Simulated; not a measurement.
All numbers below come from DFT PBE, scalar-relativistic, plane waves, PAW. All cells share a 420 eV cutoff and Γ-centred k meshes spaced at most about 0.3 Å⁻¹ (about 0.25 or finer for metals, 2π included). No spin polarisation.

All energies are static (0 K, no zero-point motion).

Two forms of Li₂Rh were relaxed alike.

A.

```
CELL_PARAMETERS angstrom
2.72255 0.00000 0.00000
-1.36127 2.35780 0.00000
0.00000 0.00000 6.88154
ATOMIC_POSITIONS crystal
Li 0.33333 0.66667 0.30083
Li 0.66667 0.33333 0.69917
Rh 0.00000 0.00000 0.00000
```

B.

```
CELL_PARAMETERS angstrom
0.00000 3.78476 4.38590
2.36113 0.00000 4.38590
2.36113 3.78476 0.00000
ATOMIC_POSITIONS crystal
Li 0.08284 0.41716 0.08284
Li 0.41716 0.08284 0.41716
Li 0.16716 0.83284 0.16716
Li 0.83284 0.16716 0.83284
Rh 0.75000 0.75000 0.75000
Rh 0.50000 0.50000 0.50000
```

**Question.** Which form is favoured at zero pressure, and by what margin per atom?

**Answer.** A is lower, by 128 meV/atom. A has space group P-3m1 (No. 164), 14.7 Å³/atom and no gap on its mesh; B has space group Fddd (No. 70), 13.1 Å³/atom and no gap. Counting all near atoms (those within 1.25 times the shortest distance at each site; a plus sign parts nearer from farther groups), A has Li 9+3, Rh 12 and B has Li 10+4, Rh 10+4. The lower one is the more open, so pressure narrows the difference. In A, around Li lie 3 Rh at 2.60 Å, 6 Li at 2.72 Å and 3 Li at 3.16 Å; Rh is surrounded by 6 Li at 2.60 Å and 6 Rh at 2.72 Å. In B, Li has 5 Rh at 2.52–2.68 Å, 5 Li at 2.53–2.67 Å and 4 Li at 3.13 Å; around Rh lie 10 Li at 2.52–2.68 Å and 4 Rh at 3.13 Å. Both come from invented guesses. Shaken at random and relaxed again, A came back. Checks on A: no imaginary mode on a 3×3×1 q mesh.

Cells without such a test can be saddle points.
